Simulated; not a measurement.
Data:

AgI:
```cif
data_Ag4I4
_chemical_formula_sum 'Ag4 I4'
_space_group_name_H-M_alt 'F-43m'
_space_group_IT_number 216
_space_group_name_Hall 'F -4 2 3'
_cell_length_a 6.57648
_cell_length_b 6.57648
_cell_length_c 6.57648
_cell_angle_alpha 90.000
_cell_angle_beta 90.000
_cell_angle_gamma 90.000
loop_
_atom_site_label
_atom_site_type_symbol
_atom_site_symmetry_multiplicity
_atom_site_Wyckoff_symbol
_atom_site_fract_x
_atom_site_fract_y
_atom_site_fract_z
_atom_site_occupancy
Ag1 Ag 4 a 0.00000 0.00000 0.00000 1
I1 I 4 d 0.75000 0.75000 0.75000 1
```
(The calculation used a cell of 2 atoms; values per cell refer to that cell.)

This is the r²SCAN-relaxed structure.

Problem. All from the unnamed program at the r²SCAN level (PAW), unless another level is named. Give the Poisson's ratio.

Solution. 0.42.

Problem. Predict the zero-point energy.

Solution. 13.7 meV/atom.

Symmetry was held in the r²SCAN relaxation; phonons on a q-mesh show no instability. No spin polarisation was allowed. Scalar-relativistic: spin–orbit coupling is off unless named, which matters more the heavier the elements.

Potentials: the later of the program's two PAW sets.
